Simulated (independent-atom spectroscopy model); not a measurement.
## MnNb₄S₈: electron backscattering and penetration

Material: MnNb₄S₈, density 4.624 g/cm³ (from a DFT-relaxed cell). Monte Carlo simulation with 6000 electron tracks, free-atom Dirac elastic cross sections and the Joy-Luo stopping power; no straggling, secondaries or channelling.

Beam tilt 30° from the normal.

```
beam (keV)  backscatter coefficient  mean exit energy / beam energy  depth holding 99 % of tracks (nm)  median deposition depth (nm)  radius holding 90 % of exits (nm)
         5                     0.34                            0.70                                200                            59                                110
         7                     0.32                            0.70                                340                           100                                200
        25                     0.34                            0.70                               2700                           830                               1700
```

Run: 1.5 s of CPU time on 1 thread of Intel(R) Xeon(R) Processor @ 2.60GHz (shared host), peak memory 0.87 GiB.
